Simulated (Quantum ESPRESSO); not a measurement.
```
AlGaN2
1.0
    3.14528     0.00000     0.00000
   -1.57264     2.72389     0.00000
    0.00000     0.00000     5.09689
Al Ga N
1 1 2
Direct
  0.00000   0.00000   0.99926
  0.66667   0.33333   0.49717
  0.66667   0.33333   0.11180
  0.00000   0.00000   0.62816
```
Geometry: a computed entry of the Materials Project; it was not checked against measured cells. It is AlGaN2 in P3m1; whether this form has been observed was not checked. Stability against distortions was not tested.

A lattice sum over point charges, one formal value an element (Al +3, Ga +3, N -3), with no Sternheimer factor, costs far less than a self-consistent run. Taken along the main axis of each site's self-consistent tensor, it gives:

```json
[
 {"site": "Al (atom 1)", "V along that axis, point charges (a.u.)": "0.008"},
 {"site": "Ga (atom 2)", "V along that axis, point charges (a.u.)": "-0.006"},
 {"site": "N1 (atom 3)", "V along that axis, point charges (a.u.)": "-0.017"},
 {"site": "N2 (atom 4)", "V along that axis, point charges (a.u.)": "0.017"}
]
```

Question: How do the values of the PAW reconstruction of the field gradient on a scalar-relativistic PBE ground state (a modified build of Quantum ESPRESSO, JTH datasets) compare?

Answer: 
```
site  Vzz, PAW (a.u.)  PAW over point charges
----  ---------------  ----------------------
Al              0.022                     2.9
Ga              0.104                     -16
N1              0.187                     -11
N2             -0.152                    -9.2
```
Along that axis the sign differs on Ga, N1, N2.  Cores are frozen. Against all-electron runs on small test molecules, this scheme's |Vzz| missed by −7 % on Al, −8 % on Ga, under 1 % on N.
